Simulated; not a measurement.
### Question
SnSe in space group Cmcm (No. 63; Sn on 4c, Se on 4c) is relaxed with plane-wave PAW r²SCAN+D4. What lattice parameters of the conventional cell result?

### Answer
a = 3.874 Å, b = 11.582 Å, c = 6.049 Å.

### Question
Give the free coordinates with the occupied sites.

### Answer
In one choice of origin and axes:

| atom | site | symmetry | x | y | z |
|---|---|---|---|---|---|
| Sn | 4c | m2m | 0.0000 | 0.1557 | 0.7500 |
| Se | 4c | m2m | 0.0000 | 0.1812 | 0.2500 |

### Question
Is it a metal or does it have a gap at this level?

### Answer
A gap of 0.55 eV, indirect.

This is a known high-temperature phase of the composition, computed here at zero pressure and temperature. Symmetry was held in the r²SCAN+D4 relaxation. At this level the phase is dynamically unstable (imaginary phonons). Spin–orbit coupling is left out wherever it is not named.

Potentials: the later of the program's two PAW sets.
